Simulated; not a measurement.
CdS (rock salt, space group No. 225) at seven volumes, plane-wave PAW PBE, scaled uniformly. One row is withheld.

```
V (Å³/atom)  P (GPa)
-----------  -------
18.871          8.50
19.493          5.17
20.115          2.37
20.737          0.01
21.359         -1.98
21.981         -3.65
22.604             ?
```

Q: Fit the shown pressures and predict the withheld one.

A: P = (3/2)B₀(x^(7/2) − x^(5/2))[1 + (3/4)(B′ − 4)(x − 1)] with x = (V₀/V)^(2/3). Least squares on the six rows gives V₀ = 20.740 Å³/atom, B₀ = 72.0 GPa, B′ = 4.71. At V = 22.604, x = 0.9442 and P = -5.06 GPa. The run itself gave -5.06 GPa.

Space group Fm-3m (rock salt). This is a known high-pressure phase of the composition, computed here at zero pressure and temperature. The PBE relaxation kept the symmetry of its start; whether a distortion lowers the energy is not shown.

Potentials: the later of the program's two PAW sets.
